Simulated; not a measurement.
**How far is this InGa3AsP from the hull?**

Method: DFT PBE, scalar-relativistic, plane waves, PAW. Settings: cutoff 420 eV, Γ-centred meshes spaced at most about 0.3 Å⁻¹, and about 0.25 Å⁻¹ or finer for metals (2π included), Gaussian smearing. No spin polarisation.

Energies over the elements count from the elements' standard structures at the same level, with no fitted energy shifts. The references include black phosphorus.

All energies are static (0 K, no zero-point motion). The reference forms of As and P are held partly by dispersion forces, which this level lacks.

The competitors are the elements and 17 reference phases of this chemical system (from databases or known types, among them AsP, Ga2AsP, Ga3As, GaAs, GaP, In2GaAs3, In3As, In3Ga), relaxed at the same level; other known phases may be missing.

The candidate was reached from: LaAlCuNi3 type (P-6m2).

Space group P-6m2 (No. 187). a = 6.421 Å, b = 6.421 Å, c = 3.755 Å, α = 90.00°, β = 90.00°, γ = 120.00°
```json
{"atom": "In", "site": "1e", "symmetry": "-6m2", "x": "0.6667", "y": "0.3333", "z": "0.0000"}
{"atom": "Ga", "site": "3k", "symmetry": "mm2", "x": "0.6778", "y": "0.8389", "z": "0.5000"}
{"atom": "P", "site": "1a", "symmetry": "-6m2", "x": "0.0000", "y": "0.0000", "z": "0.0000"}
{"atom": "As", "site": "1c", "symmetry": "-6m2", "x": "0.3333", "y": "0.6667", "z": "0.0000"}
```

Question: Is it stable, and against what?

Answer: Not stable. Its formation energy is 0.114 eV/atom. The lowest competing mixture at this composition is this:

```csv
phase,space group,source,share of atoms,ΔE_f (eV/atom)
In,-,element,0.1667,-0.0017
Ga,-,element,0.1667,-0.0013
GaAs,F-43m (No. 216),COD,0.3333,-0.352
GaP,F-43m (No. 216),Materials Project,0.3333,-0.432
```

The lowest database cells of In (-0.0017) and Ga (-0.0013) lie slightly below the reference, hence the non-zero entries.

The mixture lies at -0.262 eV/atom, and the candidate lies 0.38 eV/atom above it. The candidate matches no cell in the subsets of the Crystallography Open Database and the Materials Project at hand. A phase this far over the hull is unlikely to be made.
